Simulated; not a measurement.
SrTiO3 in space group I4/mcm (No. 140; Sr on 4b, Ti on 4c, O on 8h, O on 4a) is relaxed with LDA (plane waves, PAW). What lattice parameters of the conventional cell result?

a = 5.431 Å, c = 7.742 Å.

Give the free coordinates with the occupied sites.

In one choice of origin and axes:

| atom | site | symmetry | x | y | z |
|---|---|---|---|---|---|
| Sr | 4b | -42m | 0.0000 | 0.5000 | 0.2500 |
| Ti | 4c | 4/m.. | 0.0000 | 0.0000 | 0.0000 |
| O | 8h | m.2m | 0.2226 | 0.2774 | 0.0000 |
| O | 4a | 422 | 0.0000 | 0.0000 | 0.2500 |

Is it a metal or does it have a gap at this level?

A gap of 2.00 eV.

The workflow started from a Materials Project entry (that database holds measured and hypothetical structures alike); the Crystallography Open Database files this formula in space group No. 140, but the cells were not matched. It is not the phase usual at ambient conditions (space group No. 221). The LDA relaxation kept the symmetry of its start; its stability against distortions is not shown here. No spin polarisation was allowed. Scalar-relativistic: spin–orbit coupling is off unless named, which matters more the heavier the elements.

Potentials: the later of the program's two PAW sets.
